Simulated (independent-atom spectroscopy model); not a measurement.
Simulated for a thin specimen: atoms × partial cross section (first Born approximation, Dirac-Hartree-Slater continuum), single scattering, no white lines or giant resonances. Listed are K, p, d and f edges from 35 to 3200 eV; where a pair is split by more than 0.35 of the window only the lower edge is given, and overlap of windows is ignored. Conditions: 80 keV beam, collection semi-angle 20 mrad, window 100 eV.

Q: Which composition gives this spectrum?

```
edge (eV)  relative intensity
       47               100.0
      532                 2.9
      639                 6.3
```

In this model the signal per atom, relative to the largest, is 1.00 for the peak at 47, 0.0292 for the peak at 532.

A. Mn₂O₃
B. MnO
C. Mn₇O₁₂
D. Mn₅O₈

A: B. Assignments: 47 Mn M2,3, 532 O K, 639 Mn L2,3. Intensity over signal per atom gives Mn 100.0/1.00 ≈ 100, O 2.9/0.0292 ≈ 100, in the ratio 1 : 1.
